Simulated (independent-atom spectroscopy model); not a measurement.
Line intensities are computed for a thin foil, without absorption or detector efficiency. Only a fixed set of main lines is modelled (Kα, Kβ; from Sc Lℓ, Lη, Lα, Lβ1-4,6,15, Lγ1-3; from Gd Mα and Mβ, which are rough), and Siegbahn partners within 80 eV are merged at their weighted mean. Lines under 0.5 % are left out. Conditions: 200 keV beam, spectrum up to 10 keV.

Q: Every element of the compound shows at least one peak. Which elements are present, and in what ratio?

```
energy (keV)  relative intensity
       0.392                22.7
       0.884                 5.6
       0.907                 2.0
       1.012               100.0
       1.035                38.9
       1.107                 5.2
       2.622                48.8
       2.816                 3.9
       8.631                93.6
       9.572                12.8
```

In this model the signal per atom, relative to the largest, is 0.453 for the peak at 0.392, 1.00 for the peak at 1.012, 0.976 for the peak at 2.622.

A: Zn₂NCl. Assignments: 0.392 N Kα1,2, 0.884 Zn Lℓ, 0.907 Zn Lη, 1.012 Zn Lα1,2, 1.035 Zn Lβ1, 1.107 Zn Lβ3,4, 2.622 Cl Kα1,2, 2.816 Cl Kβ1,3, 8.631 Zn Kα1,2, 9.572 Zn Kβ1,3. Intensity over signal per atom gives N 22.7/0.453 ≈ 50, Zn 100.0/1.00 ≈ 100, Cl 48.8/0.976 ≈ 50, in the ratio 1 : 2 : 1.
